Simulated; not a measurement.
Ge in space group P6_3/mmc (No. 194; Ge on 4e, Ge on 4f) under volume change, the unnamed program at the r²SCAN level (PAW), shape and atoms relaxed at each volume.

| V (Å³/atom) | E − E(relaxed) (meV/atom) | P (GPa) | gap on the k-mesh (eV) |
|---|---|---|---|
| 20.755 | 49.4 | 8.43 | 0.57 |
| 21.439 | 20.6 | 5.12 | 0.47 |
| 22.124 | 4.9 | 2.34 | 0.37 |
| 22.808 | 0.0 | 0.00 | 0.27 |
| 23.492 | 4.3 | -1.98 | 0.06 |
| 24.176 | 16.0 | -3.52 | 0.00 |
| 24.861 | 34.1 | -4.91 | 0.00 |

Problem. What does a third-order Birch–Murnaghan fit give for V₀, B₀ and B′?

Solution. V₀ = 22.81 Å³/atom, B₀ = 70.6 GPa, B′ = 5.0.

The workflow started from a Materials Project entry (that database holds measured and hypothetical structures alike); the Crystallography Open Database copy checked does not list it. It is not the phase usual at ambient conditions (space group No. 227). The r²SCAN relaxation kept the symmetry of its start; phonons on a q-mesh show no instability. Spin–orbit coupling is left out wherever it is not named.

Potentials: the later of the program's two PAW sets.
